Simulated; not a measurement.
AcS, relaxed from a wurtzite start to space group P6_3/mmc (read at 0.02 Å)

Level of theory: DFT, PBEsol, scalar-relativistic, no spin polarisation; plane waves to 600 eV with PAW datasets, Γ-centred 8×8×6 mesh, 0.05 eV Gaussian smearing. The datasets are the program's generated set soft_2.

```
Ac S
1.0
     5.06433    0.00000    0.00000
    -2.53216    4.38583    0.00000
     0.00000    0.00000    5.98893
Ac S
2 2
Direct
  0.66667 0.33333 0.06260
  0.33333 0.66667 0.56260
  0.66667 0.33333 0.56260
  0.33333 0.66667 0.06260
```

The cell came from substitution into a structure type; whether the compound takes it is for experiment to say.

Question: Which orbitals carry the states at the Fermi level, and how many states are there?

Answer: Within 0.1 eV of it: Ac 6d 76 %, Ac 5f 12 % (shares among the projected shells). The density of states at the Fermi level is about 3.5 states/eV per cell, averaged over 0.3 eV.

Density of states (tetrahedra, averaged over 0.3 eV; states/eV per cell of 4 atoms; energy in eV from the Fermi level):

```tsv
E (eV)	DOS
-5.50	1.2
-5.20	3.4
-4.90	4.5
-4.60	7.2
-4.30	7.1
-4.00	5.8
-3.70	9.0
-3.40	1.9
-3.10	0.0
-2.80	0.0
-2.50	0.0
-2.20	0.0
-1.90	0.0
-1.60	0.0
-1.30	0.2
-1.00	0.6
-0.70	1.3
-0.40	2.1
-0.10	3.1
0.20	3.8
0.50	3.2
0.80	2.5
1.10	2.1
1.40	1.3
1.70	3.5
2.00	6.0
2.30	4.7
2.60	6.3
2.90	8.0
3.20	6.4
3.50	8.5
3.80	7.3
4.10	8.9
4.40	11.1
4.70	14.9
5.00	13.1
```

A formal count (Ac³⁺, S²⁻) leaves 1 electron a formula unit beyond the anions' closed shells. It goes into the bands above the anion p states, which fits the metal found.

Scalar-relativistic only: spin–orbit splittings of the heavy atoms' levels are missing.

Timing: the PBEsol single point behind this (4 atoms in its input) took 18 s of wall time on 4 threads of Intel Xeon Platinum 8375C (Ice Lake), with a peak memory of 1.3 GiB. Launch command: `dft run input.yaml --threads 4 --pin off --max-ram 4096MiB --backend cpu --events-out ev --progress --plain --runs-dir out`. The host was shared, and the program was a development build.
